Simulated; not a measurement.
Task: Monolayer MnP4Si2 (MA2Z4 (octahedral core, outer Z over the far inner Z)-type, P-3m1 in the vacuum cell, 7 atoms) is relaxed with PBE (plane waves, PAW). What in-plane lattice and thickness result?

Result: a = 3.518 Å; 8.91 Å between the outermost nuclei.

Electronic character: metallic. Work function: 5.07 eV. Magnetic order: ferromagnetic. Net moment: 0.34 μB per atom.

The layer was typed in or built on a layer type; whether it exists free-standing was not checked. The PBE relaxation kept the symmetry of its start; its stability against distortions is not shown here. The final state is ferromagnetic, chosen from 3 collinear starts compared on coarse meshes (ties went to the first, and starts can fall back to one state), not a proven ground state.

Potentials: the later of the program's two PAW sets.
